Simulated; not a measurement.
Sr2CaReO6, relaxation

Launch command:

```bash
dft run input.yaml --threads 2 --pin off --max-ram 4096MiB --backend cpu --events-out ev --progress --plain --runs-dir out
```

Input:

```yaml
crystal:
  lattice:
    - [0.0, 4.17768851, 4.17768851]
    - [4.17768851, 0.0, 4.17768851]
    - [4.17768851, 4.17768851, 0.0]
  symmetry: { detect: false, time_reversal: true }
  atoms:
    - { symbol: Re, position: [0.0, 0.0, 0.0], spin: 1.0 }
    - { symbol: Ca, position: [0.5, 0.5, 0.5] }
    - { symbol: Sr, position: [0.25, 0.25, 0.25] }
    - { symbol: Sr, position: [0.75, 0.75, 0.75] }
    - { symbol: O, position: [0.772878171, 0.227121829, 0.227121829] }
    - { symbol: O, position: [0.227121829, 0.772878171, 0.772878171] }
    - { symbol: O, position: [0.227121829, 0.772878171, 0.227121829] }
    - { symbol: O, position: [0.772878171, 0.227121829, 0.772878171] }
    - { symbol: O, position: [0.227121829, 0.227121829, 0.772878171] }
    - { symbol: O, position: [0.772878171, 0.772878171, 0.227121829] }
kpoints:
  mp_grid: { grid: [5, 5, 5], shift: [0, 0, 0] }
magnetization:
  spin_polarized: true
scf:
  occupations: { method: fermi_dirac }
  lower_state_search: "off"
hamiltonian:
  pseudopotentials: { kind: paw }
  xc: r2scan
  hubbard:
    projectors: all-electron-ortho-atomic
    sites: [{ species: Re, l: d, u_eff: 2.03 }]
basis:
  ecutwfc: 500
  fft_grid_basis: typed
relax:
  max_steps: 40
  cell: { p_target: 0.0 }
output:
  forces: true
  stress: true
  eigenvalues: true
  bader: true
  populations: true
  elf: true
  write_potential: true
  volumetric_format: npy
  dos:
    e_range: [-12, 8]
    de: 0.05
    projected: { site_lists: { Ca: [Ca], O: [O], Re: [Re], Sr: [Sr] } }
checkpoint:
  read: saved_state
```

Origin of the cell: a known structure type with other elements, at an estimated volume, so it need not be a known compound.

The smearing width isn't typed, so it takes its default of 0.1 eV.

The saved state is a converged single point of the same cell, with its larger moments on Re1 up.

The program first moved the atoms by about 0.01 Å at random, to leave a saddle point that the symmetry would hold.

Steps («new basis» is an SCF on plane waves selected anew at the same cell):

```csv
step,ΔF (meV/atom),max force component (eV/Å),P (GPa),volume (Å³),SCF iterations,step was
1,0.0,1.017,-3.11,145.83,15,accepted
2,-12.9,0.449,2.34,136.66,12,accepted
3,-16.5,0.134,-0.10,139.82,9,accepted
4,-17.0,0.099,-0.34,140.19,9,accepted
5,-17.4,0.070,-0.11,139.92,9,accepted
6,-17.7,0.066,-0.03,139.74,8,accepted
7,-18.7,0.114,-0.02,139.60,10,accepted
8,-20.2,0.186,0.05,139.39,10,accepted
9,-29.9,0.309,-0.01,138.92,13,accepted
10,-54.0,0.571,-1.00,138.46,14,accepted
11,-61.8,0.432,0.81,136.40,15,accepted
12,-66.9,0.195,0.51,136.87,12,accepted
13,-69.0,0.153,0.28,137.79,13,accepted
14,-69.3,0.139,-0.57,138.17,10,accepted
15,-69.4,0.238,0.80,137.63,12,accepted
16,-70.3,0.064,0.21,138.04,10,accepted
17,-70.6,0.067,-0.16,138.37,13,accepted
18,-70.7,0.078,0.04,138.16,10,accepted
19,-70.5,0.133,0.07,138.24,11,rejected
20,-70.7,0.013,0.00,138.20,19,accepted
21,-70.7,0.003,0.01,138.20,11,accepted
22,-70.4,0.003,0.03,138.20,10,new basis
```

The starting structure.

Space group Fm-3m (No. 225); the run's cell has a = 5.908 Å, b = 5.908 Å, c = 5.908 Å, α = 60.00°, β = 60.00°, γ = 60.00°. Shortest distances: O–Re 1.90 Å, Ca–O 2.28 Å, O–O 2.68 Å, O–Sr 2.96 Å.

After:

Space group P-1 (No. 2); the run's cell has a = 5.828 Å, b = 5.818 Å, c = 5.748 Å, α = 60.99°, β = 59.49°, γ = 59.92°. Shortest distances: O–Re 1.87 Å, Ca–O 2.27 Å, O–Sr 2.54 Å, O–O 2.70 Å, Re–Sr 3.47 Å, Ca–Sr 3.49 Å.

```yaml
crystal:
  lattice:
    - [0.00209, 4.12238, 4.12036]
    - [4.06620, -0.03865, 4.16110]
    - [4.01583, 4.11275, 0.01171]
  atoms:
    - { symbol: Re, position: [0.00084, 0.99977, 0.00002] }
    - { symbol: Ca, position: [0.50084, 0.49978, 0.50002] }
    - { symbol: Sr, position: [0.25446, 0.22966, 0.26302] }
    - { symbol: Sr, position: [0.74722, 0.76989, 0.73703] }
    - { symbol: O, position: [0.77998, 0.30859, 0.13369] }
    - { symbol: O, position: [0.22171, 0.69095, 0.86636] }
    - { symbol: O, position: [0.18540, 0.82235, 0.27757] }
    - { symbol: O, position: [0.81628, 0.17720, 0.72248] }
    - { symbol: O, position: [0.28513, 0.17765, 0.72101] }
    - { symbol: O, position: [0.71655, 0.82190, 0.27904] }
```

```yaml
Free_energy_lowered_by: 70.4 meV/atom
Volume_change: -5.23 %
Final_pressure: 0.03 GPa
Relaxation_steps_listed: 22
Site_moments_at_the_end_small_spheres_which_read_low: Re1 +0.4 μB
Total_moment: 1.00 μB
```

Caveats: no spin-orbit coupling, though heavy elements are present; the magnetic state was chosen at the start cell and may not be the lowest after relaxing; the program displaced the start to leave a saddle point.

It ran for 72 min on 2 threads of Arm Neoverse V1, on a shared host, peak memory 1.8 GiB, from a saved density.
